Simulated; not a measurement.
Q: Each is relaxed and computed with plane-wave PAW r²SCAN. Which is the only metal?
A. BN, P4_2/mnm (B on 4f, N on 4g)
B. Li3NdAs2, P-3m1 (Li on 1b, Li on 2d, Nd on 1a, As on 2d)
C. BAs, rock salt
D. B6As, R-3m (B on 18h, B on 18h, As on 6c)

A: C, BAs, rock salt. BAs: metal; BN: gap 5.31 eV (indirect); B6As: gap 2.88 eV (indirect); Li3NdAs2: gap 0.60 eV (indirect). Caveat: open 4f shells can settle in a state that is not the lowest. Spin orders computed, not proven ground states: Li3NdAs2, P-3m1 (Li on 1b, Li on 2d, Nd on 1a, As on 2d) ferromagnetic. Constructed cells (a structure type filled with these elements, in neither database checked): BAs, rock salt. Not the usual ambient phase: BAs, rock salt; BN, P4_2/mnm (B on 4f, N on 4g). Standing as an ambient phase not checked: B6As, R-3m (B on 18h, B on 18h, As on 6c); Li3NdAs2, P-3m1 (Li on 1b, Li on 2d, Nd on 1a, As on 2d). All cells were relaxed under the symmetry of their starts (and spin orders); stability against distortions was not tested throughout. No Hubbard U is applied. Scalar-relativistic: spin–orbit coupling is off unless named, which matters more the heavier the elements.

Potentials: the later of the program's two PAW sets.
